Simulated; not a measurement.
A comparison from first-principles data. A window passes light between its electronic edge and the onset of multiphonon absorption; heavy ions push the second out, at a cost in hardness.

The yardstick is sapphire. The long-wave limit is put at 2 times the highest longitudinal optical frequency, where two-phonon absorption ends; thick plates already absorb at somewhat shorter wavelengths.

Levels of theory: gap: HSE06, on its own or a semilocal cell; ω_LO: LDA, linear response at the zone centre; ε∞: LDA, linear response, mean over directions (which differ by under 30 %). Cells of the HSE06 gaps: the PBEsol cell for monoclinic HfO2; its own cell for LaAlO3, sapphire, α-cristobalite SiO2; the r²SCAN cell for monoclinic ZrO2.

Runs started from generated or typed cells of the structure named: sapphire (for some of its values); monoclinic ZrO2. Spin–orbit coupling is left out unless named; it moves the gap of monoclinic HfO2, monoclinic ZrO2 by under 0.05 eV; no shift is given for LaAlO3.

The figures follow from the printed values by these rules: short edge = 1.2398 μm·eV/E_g; long limit = 10⁴/(2 ω_LO); octaves = log₂(long/short); Fresnel loss = ((n − 1)/(n + 1))², n = √ε∞.

```tsv
crystal	E_g (eV)	ω_LO (cm⁻¹)	ε∞	short-wave edge (μm)	long-wave limit (μm)	octaves	loss per surface (%)
monoclinic HfO2	5.67	809	4.98	?	?	?	?
LaAlO3 (R-3c)	5.46	748	4.76	0.2271	6.684	4.9	13.8
sapphire (α-Al2O3), reference	8.16	898	3.23	0.1519	5.568	5.2	8.1
α-cristobalite SiO2	7.40	1239	2.32	?	?	?	?
monoclinic ZrO2	5.21	812	5.30	0.2380	6.158	4.7	15.6
```

**Question.** What belongs in the gaps?

**Answer.** 
- monoclinic HfO2: short-wave edge: 1.2398/5.67 = 0.2187 μm; long-wave limit: 10⁴/(2 × 809) = 6.180 μm; octaves: log₂(6.180/0.2187) = 4.8; loss per surface: 100 × ((√4.98 − 1)/(√4.98 + 1))² = 14.5 %.
- α-cristobalite SiO2: short-wave edge: 1.2398/7.40 = 0.1675 μm; long-wave limit: 10⁴/(2 × 1239) = 4.036 μm; octaves: log₂(4.036/0.1675) = 4.6; loss per surface: 100 × ((√2.32 − 1)/(√2.32 + 1))² = 4.3 %.

Ranking by long-wave limit, highest first: LaAlO3 (6.684 ± 0.20), monoclinic HfO2 (6.180 ± 0.19) ≈ monoclinic ZrO2 (6.158 ± 0.18), sapphire (5.568 ± 0.17), α-cristobalite SiO2 (4.036 ± 0.12). The ± follows from allowances picked for this note (ω_LO 3 %), carried to first order and added in quadrature; ≈ joins neighbours closer than their two ± added in quadrature. On this figure 3 of 4 candidates do clearly better than the reference.

Stability in moist air and impurity bands are not computed, and an indirect edge absorbs weakly at first. ε∞ is the long-wavelength electronic value; dispersion raises indices towards the gap. HSE06 gaps come from coarse meshes and special points. Where several phases of a formula are at hand, those over 0.1 eV/atom above the lowest were not drawn (by r²SCAN where it compared them, else by the largest value; a layered or molecular lowest phase counts only with a dispersion term); other phases could lie lower still. Crystals of Pb, Bi, Tl or Hg, those whose gap spin–orbit coupling moves by over 0.3 eV, and those of Te, I or Sb with no such test at hand were not drawn. Rows were sampled with a lean to familiar crystals, related or not, whatever their agreement with measurement; tables with many equal figures were not kept. Limits of the draw: gap over 1.2 eV, no hydrogen; for ε, a gap over 0.5 eV at its level, values under 300, no layered crystals; no unfamiliar magnets, and cubic perovskites only if shown or known to be stable. As a rule kept out of such tables: 4f compounds, open-shell compounds run without a Hubbard term, cells found unstable in the tests at hand, cells close to a higher symmetry, and runs set to a pressure or over 12 % in volume from the crystal's fullest run.
